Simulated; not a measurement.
## ZrNi2: hydrostatic pressure series

All numbers below come from DFT r2SCAN, scalar-relativistic, plane waves, PAW. (500 eV cutoff, 10×10×10 k-mesh, Gaussian smearing of 0.10 eV, no spin polarisation)

The relaxed crystal:

```yaml
crystal:
  lattice:
    - [0.00000, 3.45667, 3.45667]
    - [3.45667, 0.00000, 3.45667]
    - [3.45667, 3.45667, 0.00000]
  atoms:
    - { symbol: Zr, position: [0.50000, 0.50000, 0.50000] }
    - { symbol: Zr, position: [0.75000, 0.75000, 0.75000] }
    - { symbol: Ni, position: [0.12500, 0.12500, 0.12500] }
    - { symbol: Ni, position: [0.62500, 0.12500, 0.12500] }
    - { symbol: Ni, position: [0.12500, 0.12500, 0.62500] }
    - { symbol: Ni, position: [0.12500, 0.62500, 0.12500] }
```

Cell and atoms are relaxed at each pressure within the symmetry of the start, at zero temperature, so transitions that lower the symmetry aren't seen. The k-mesh given is that at zero pressure and may differ at others. a, b and c are the lengths of the cell vectors above.

```csv
P (GPa),V (Å³/atom),V/V0,a (Å),b (Å),c (Å)
-2,13.93,1.012,4.907,4.907,4.907
0,13.77,1.000,4.888,4.888,4.888
2,13.62,0.989,4.871,4.871,4.871
5,13.41,0.974,4.845,4.845,4.845
10,13.10,0.951,4.808,4.808,4.808
20,12.57,0.913,4.742,4.742,4.742
40,11.75,0.854,4.638,4.638,4.638
```

(1) What bulk modulus and pressure derivative fit these points?

## Answers

(1) A third-order Birch–Murnaghan fit gives B0 = 180 GPa and B0' = 4.3.

Time and hardware: 7 of the runs behind this (inputs of 6 atoms) took 80 s to 2.5 min of wall time each (median 1.9 min), on one thread of Arm Neoverse V1. For example: r2SCAN cell relaxation, 1.8 min. Launch command: `dft run input.yaml --threads 1 --pin off --max-ram 2560MiB --backend cpu --events-out ev --progress --plain --runs-dir out`. The hosts were shared, and the program was a development build.
